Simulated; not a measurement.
## Li₂V₂SiGeO₁₀ — ¹⁷O NMR of the central transition

Cell: a computed structure from the Materials Project (it need not be an observed phase), taken as it stands.

Space group C222 (No. 21); a = 9.0285, b = 9.1086, c = 4.6668 Å.

| site | Wyckoff | site symmetry | x | y | z |
| --- | --- | --- | --- | --- | --- |
| Li | 4g | .2. | 0.5000 | 0.2601 | 0.0000 |
| V | 4k | ..2 | 0.2500 | 0.7500 | 0.6089 |
| Si | 2d | 222 | 0.0000 | 0.0000 | 0.5000 |
| Ge | 2c | 222 | 0.5000 | 0.0000 | 0.5000 |
| O7 | 8l | 1 | 0.3980 | 0.3931 | 0.2943 |
| O9 | 4k | ..2 | 0.2500 | 0.7500 | 0.2590 |
| O12 | 8l | 1 | 0.3940 | 0.8869 | 0.7295 |

One atom of each set is listed; the run and its k-mesh use a cell of 16 atoms with edges of 6.41, 6.41, 4.67 Å.

The numbers come from a DFT calculation (r2SCAN, plane waves and PAW, scalar-relativistic, 500 eV cutoff, Γ-centred 4×4×5 k-points, Fermi–Dirac smearing 0.02 eV).

¹⁷O has I = 5/2 and Q = -25.58 mb (Pyykkö 2018); at 23.5 T its Larmor frequency is ν₀ = 135.7 MHz. Only the quadrupole interaction is simulated: positions count from each site's isotropic chemical shift, and J coupling is left out, as are shift anisotropy and dipolar coupling, which fast spinning averages.

Question: What does the ¹⁷O spectrum (fast magic-angle spinning) show for each site?

Answer: 

| site | first shell | C_Q (MHz) | η | P_Q (MHz) | δ_QIS (ppm) | breadth (kHz) |
| --- | --- | --- | --- | --- | --- | --- |
| O7 | 1 Si at 1.65 Å, 1 V at 1.92 Å, 1 Li at 2.05 Å | -4.43 | 0.53 | 4.63 | -7.00 | 2.20 |
| O9 | 1 V at 1.63 Å; also 2 Li at 2.56 Å | -0.257 | 0.96 | 0.294 | -0.0281 | 0.00840 |
| O12 | 1 Ge at 1.77 Å, 1 V at 1.89 Å, 1 Li at 2.07 Å | -6.04 | 0.51 | 6.30 | -12.9 | 4.08 |

δ_QIS = −(ν_Q²/30ν₀²)[I(I+1) − 3/4](1 + η²/3) × 10⁶ ppm with ν_Q = 3|C_Q|/[2I(2I−1)]; it falls as 1/B₀² in ppm, and the breadth as 1/B₀ in kHz.

At O12 V_zz points along its shortest bond, to Ge (within 12°).

At this cell the r2SCAN pressure is -8 GPa, so with r2SCAN the cell would shrink if it were relaxed. The entry's cell may itself be off. The largest force is 1.8 eV/Å, so the atoms aren't at the calculated equilibrium and relaxing them would move these values.

The run took 93 s of wall time (93 s of CPU time) and 0.87 GiB at its peak, on 1 thread of Arm Neoverse V1 (aarch64; 8 cores open to the job, memory cap 2.5 GiB, no GPU), a shared host with a load of 0.8 a core.
